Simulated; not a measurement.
A 12-atom cell of LuVO4 from a published structure at its r2SCAN geometry, run at 3 levels of theory. No spin polarisation; the structure comes from an open crystallographic database, the properties from the calculation.

The LDA input:
```yaml
crystal:
  lattice:
    - [-3.5080477853, 3.5080477853, 3.1072389597]
    - [3.5080477853, -3.5080477853, 3.1072389597]
    - [3.5080477853, 3.5080477853, -3.1072389597]
  atoms:
    - { symbol: Lu, position: [0.75, 0.25, 0.5] }
    - { symbol: Lu, position: [0.0, 0.0, 0.0] }
    - { symbol: V, position: [0.5, 0.5, 0.0] }
    - { symbol: V, position: [0.25, 0.75, 0.5] }
    - { symbol: O, position: [0.5113775441, 0.3245073565, 0.1868701876] }
    - { symbol: O, position: [0.0745073565, 0.3876371689, 0.3131298124] }
    - { symbol: O, position: [0.1376371689, 0.3245073565, 0.8131298124] }
    - { symbol: O, position: [0.0745073565, 0.7613775441, 0.6868701876] }
    - { symbol: O, position: [0.2386224559, 0.9254926435, 0.3131298124] }
    - { symbol: O, position: [0.6754926435, 0.4886224559, 0.8131298124] }
    - { symbol: O, position: [0.6123628311, 0.9254926435, 0.6868701876] }
    - { symbol: O, position: [0.6754926435, 0.8623628311, 0.1868701876] }
kpoints:
  mp_grid: { grid: [6, 6, 6] }
  band_path:
    path:
      - [0.0, 0.0, 0.0]
      - [0.0, 0.0, 0.5]
      - [-0.5, 0.5, 0.5]
      - [0.446136452, 0.446136452, -0.446136452]
      - [-0.446136452, 0.553863548, 0.446136452]
      - [0.25, 0.25, 0.25]
      - [0.0, 0.5, 0.0]
    npoints: 1
hamiltonian:
  xc: lda
scf:
  occupations: { method: fixed }
  n_extra_bands: 7
output:
  forces: true
  stress: true
  eigenvalues: true
```

Main results, then, where recorded, the levels near the gap in eV from the Fermi energy (columns number the bands from 0), one row a point of the path (Γ, X, M, Z, Z₀, P, N):
```
Crystal: 12 atoms, lattice volume = 152.956 Å³
Symmetry: 16 space group operations
Space group: I41/amd (ITA 141)
```
```
Basis set: ecut = 420 eV, 3015 PW (Γ)
Bands: 69, of which v1, the nominal top of the filled ones, is band 62 counted from 1 (61 counted from 0)
k-points: 30 of 216
Free energy (F): -39165.144912 eV
Fermi energy:    7.552775 eV
--- Forces (eV/Å), atoms counted from 1 ---
  atom   1  Lu      0.00000      0.00000      0.00000
  atom   2  Lu      0.00000      0.00000      0.00000
  atom   3  V       0.00000      0.00000      0.00000
  atom   4  V       0.00000      0.00000      0.00000
  atom   5  O       0.00000    -0.04049    -0.01560
  atom   6  O       0.04049      0.00000    -0.01560
  atom   7  O       0.00000      0.04049    -0.01560
  atom   8  O     -0.04049      0.00000    -0.01560
  atom   9  O       0.00000      0.04049      0.01560
  atom  10  O       0.04049      0.00000      0.01560
  atom  11  O       0.00000    -0.04049      0.01560
  atom  12  O     -0.04049      0.00000      0.01560
--- Stress (GPa, compression-positive) ---
       -5.682687       0.000000       0.000000
        0.000000      -5.682687       0.000000
        0.000000       0.000000      -7.433024
  P = ⅓ Tr σ = -6.2661 GPa (-62.661 kbar)
```
```tsv
band_58	band_59	band_60	band_61	band_62	band_63	band_64
-0.315	-0.265	-0.265	0.000	2.855	3.441	3.847
-0.681	-0.681	-0.254	-0.254	3.529	3.529	3.756
-0.584	-0.584	-0.481	-0.481	3.580	3.580	3.942
-0.668	-0.668	-0.404	-0.404	3.565	3.622	3.867
-0.668	-0.668	-0.404	-0.404	3.565	3.622	3.867
-0.887	-0.887	-0.279	-0.279	3.713	3.713	3.792
-0.755	-0.681	-0.173	-0.147	3.644	3.681	3.721
```

The LDA gap is direct at Γ: 2.86 eV.

HSE06. Against the first input these blocks differ (the band path and keys that only write files left aside):
```yaml
kpoints:
  mp_grid: { grid: [4, 4, 4] }
hamiltonian:
  xc: hse06
```

```
Basis set: ecut = 420 eV, 3015 PW (Γ)
Bands: 69, of which v1, the nominal top of the filled ones, is band 62 counted from 1 (61 counted from 0)
k-points: 13 of 64
Exchange kernel: α = 0.2500, screened, ω = 0.2079 Å⁻¹, Wigner–Seitz truncation, v(0) = 1046.6086 eV·Å³, q-mesh 4×4×4
hybrid outer 1: dexx = +9.183e-2 eV, tail = 1.41e-3 eV
hybrid outer 2: dexx = +1.193e-5 eV, tail = 3.20e-7 eV, Δε = 5.02e-3 eV, ΔF = 4.29e-2 eV/Å
hybrid outer 3: dexx = +1.707e-8 eV, tail = 1.48e-9 eV, Δε = 2.51e-4 eV, ΔF = 5.38e-4 eV/Å
Free energy (F): -39840.710048 eV
Fermi energy:    6.839477 eV
--- Forces (eV/Å), atoms counted from 1 ---
  atom   1  Lu      0.00000      0.00000      0.00000
  atom   2  Lu      0.00000      0.00000      0.00000
  atom   3  V       0.00000      0.00000      0.00000
  atom   4  V       0.00000      0.00000      0.00000
  atom   5  O       0.00000    -0.50630      0.39635
  atom   6  O       0.50630      0.00000      0.39635
  atom   7  O       0.00000      0.50630      0.39635
  atom   8  O     -0.50630      0.00000      0.39635
  atom   9  O       0.00000      0.50630    -0.39635
  atom  10  O       0.50630      0.00000    -0.39635
  atom  11  O       0.00000    -0.50630    -0.39635
  atom  12  O     -0.50630      0.00000    -0.39635
--- Stress (GPa, compression-positive) ---
       -0.689756       0.000000       0.000000
        0.000000      -0.689756       0.000000
        0.000000       0.000000      -1.630651
  P = ⅓ Tr σ = -1.0034 GPa (-10.034 kbar)
```
```tsv
band_58	band_59	band_60	band_61	band_62	band_63	band_64
-0.370	-0.340	-0.340	0.000	4.480	5.173	5.501
-0.810	-0.810	-0.337	-0.337	5.225	5.225	5.405
-0.774	-0.774	-0.575	-0.575	5.291	5.291	5.591
-0.846	-0.846	-0.493	-0.493	5.280	5.330	5.510
-0.846	-0.846	-0.493	-0.493	5.280	5.330	5.510
-1.000	-1.000	-0.327	-0.327	5.405	5.405	5.427
-0.862	-0.779	-0.177	-0.168	5.285	5.383	5.409
```

HSE06 gives a direct gap of 4.48 eV at Γ. With the atoms held, the mean pressure is -1.0 GPa (compression positive). (The program warns that its thresholds are loose for a hybrid's stress.)

Q: In the first input these blocks are replaced (the band path and keys that only write files left aside):
```yaml
kpoints:
  mp_grid: { grid: [4, 4, 4] }
hamiltonian:
  xc: pbe0
```
What comes out?

A:
```
Basis set: ecut = 420 eV, 3015 PW (Γ)
Bands: 69, of which v1, the nominal top of the filled ones, is band 62 counted from 1 (61 counted from 0)
k-points: 13 of 64
hybrid outer 1: dexx = +1.157e-1 eV, tail = 1.51e-3 eV
hybrid outer 2: dexx = +2.754e-5 eV, tail = 5.48e-7 eV, Δε = 3.85e-3 eV, ΔF = 4.31e-2 eV/Å
hybrid outer 3: dexx = +4.328e-8 eV, tail = 1.41e-8 eV, Δε = 1.64e-4 eV, ΔF = 5.04e-4 eV/Å
Free energy (F): -39837.393279 eV
Fermi energy:    6.441866 eV
--- Forces (eV/Å), atoms counted from 1 ---
  atom   1  Lu      0.00000      0.00000      0.00000
  atom   2  Lu      0.00000      0.00000      0.00000
  atom   3  V       0.00000      0.00000      0.00000
  atom   4  V       0.00000      0.00000      0.00000
  atom   5  O       0.00000    -0.51122      0.40136
  atom   6  O       0.51122      0.00000      0.40136
  atom   7  O       0.00000      0.51122      0.40136
  atom   8  O     -0.51122      0.00000      0.40136
  atom   9  O       0.00000      0.51122    -0.40136
  atom  10  O       0.51122      0.00000    -0.40136
  atom  11  O       0.00000    -0.51122    -0.40136
  atom  12  O     -0.51122      0.00000    -0.40136
--- Stress (GPa, compression-positive) ---
       -0.777020       0.000000       0.000000
        0.000000      -0.777020       0.000000
        0.000000       0.000000      -1.701010
  P = ⅓ Tr σ = -1.0850 GPa (-10.850 kbar)
```
```tsv
band_58	band_59	band_60	band_61	band_62	band_63	band_64
-0.370	-0.340	-0.340	0.000	5.244	5.952	6.282
-0.814	-0.814	-0.337	-0.337	6.002	6.002	6.186
-0.778	-0.778	-0.578	-0.578	6.071	6.071	6.376
-0.851	-0.851	-0.496	-0.496	6.060	6.110	6.294
-0.851	-0.851	-0.496	-0.496	6.060	6.110	6.294
-1.008	-1.008	-0.328	-0.328	6.186	6.186	6.209
-0.867	-0.786	-0.176	-0.169	6.065	6.163	6.190
```
The PBE0 gap is direct at Γ: 5.24 eV. With the atoms held, the mean pressure is -1.1 GPa (compression positive). (The program warns that its thresholds are loose for a hybrid's stress.)

The hybrids run on coarser meshes, which limits their stresses and small splittings of levels.

Totals of different functionals can't be compared.

The runs are scalar-relativistic, without spin-orbit coupling.

The meshes of the hybrids are coarse, so their gaps aren't converged to the digits shown.

Wall time of the runs with 12 atoms in the input: LDA single point, 10 s; PBE band structure, 13 s; PBE relaxation, 51 s; r2SCAN relaxation, 54 s; HSE06 single point, 2.8 min; PBE0 single point, 3.1 min. They ran on 4 threads of Arm Neoverse V2. Launch command: `dft run input.yaml --threads 4 --pin off --max-ram 7372MiB --backend cpu --events-out ev --progress --plain --runs-dir out`. This isn't a like-for-like benchmark. The hosts were shared, so the times are rough. The program was a development build.
